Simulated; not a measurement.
GaAs (wurtzite). The slice is one period of a (1 -1 0 0) plane (indices of the conventional cell) through atoms, with edges u (3.99 Å) and v (6.58 Å, at 90° to u); positions are given as fractions (u, v). Atoms: Ga at (0.00, 0.63); As at (0.00, 0.00).

These are PBEsol (plane waves to 420 eV, PAW, scalar-relativistic) values and carry that method's errors. k mesh 10×10×5. Near the nuclei the band's density is pseudised (PAW); semicore shells aren't part of it. GaAs was relaxed with its symmetry unable to fall. This structure of GaAs comes from the Materials Project and wasn't matched to a measured cell, so whether it has been observed is unchecked; the measured ambient cells at hand have space group No. 216.

```
|1247753211112357742|
|4567642110011246765|
|8887532100001235788|
|9986421000000124689|
|9875311000000113578|
|7654210000000012456|
|5543210000000012345|
|3332110000000011233|
|1112110000000011211|
|0011111111111111110|
|0001222111111222100|
|0001222222222222100|
|0001233333333332100|
|0012333333333333210|
|1122333444444333221|
|2222233334433332222|
|1111222333333222111|
|1111112223322211111|
|0000111222222111000|
|0000001111111100000|
|0000000111111000000|
|0000000011110000000|
|0000000000000000000|
|0000000000000000000|
|1111110000000011111|
|2222211110011112222|
|4444322111111223444|
|6666543211112345666|
|6677653211112356776|
|3468764321123467864|
|0147864321123468741|
|0047764211112467740|
```
Scale: ten equal steps from 0.001 (start of '0') to 0.093 (end of '9'), in the order '0123456789'. Values: density of the highest valence band (whole band, smooth part) in e/Å³. The map has 19 points along u (one character each, u = 0 at the left) and 32 along v (v = 0 in the bottom row). 

Q: Around which element is the density of the highest valence band (whole band, smooth part) largest on this plane?

A: As. Mean over a disc round each atom, of radius 0.45 times the shortest bond: As 0.059, Ga 0.018 e/Å³.
